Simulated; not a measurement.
YN:
```
YN
1.0
    0.00000     2.44099     2.44099
    2.44099     0.00000     2.44099
    2.44099     2.44099     0.00000
Y N
1 1
Direct
  0.00000   0.00000   0.00000
  0.50000   0.50000   0.50000
```

Relaxed with HSE06. Special points in fractions of this cell's reciprocal vectors: Γ (0.000, 0.000, 0.000); X (0.500, 0.000, 0.500); U (0.625, 0.250, 0.625); K (0.375, 0.375, 0.750); L (0.500, 0.500, 0.500); W (0.500, 0.250, 0.750).

Task: List the band energies nearest the valence-band maximum at these points for HSE06 in a plane-wave PAW code.

Result: In eV from the valence-band maximum; about four levels below and three above (degenerate sets whole), none deeper than 8.9 eV; points with the same levels are listed once.

```csv
k,below,above
Γ,0.00 0.00 0.00,4.32 4.32 4.32
X,-1.77 -0.46 -0.46,1.08 8.23 8.71
U,-2.39 -1.83 -1.45,3.51 7.72 8.56
L,-4.49 -2.48 -2.48,7.18 7.81 7.89 7.89
W,-2.38 -1.73 -1.73,5.22 5.22 8.78
```

Space group Fm-3m (rock salt). The cell was relaxed with HSE06 under the symmetry of its start. No spin polarisation was allowed. The hybrid was solved on a coarse mesh, the path and, where they were found, the r²SCAN edge points; its band edges are the extreme levels among these. Spin–orbit coupling is left out wherever it is not named.

Potentials: the later of the program's two PAW sets.
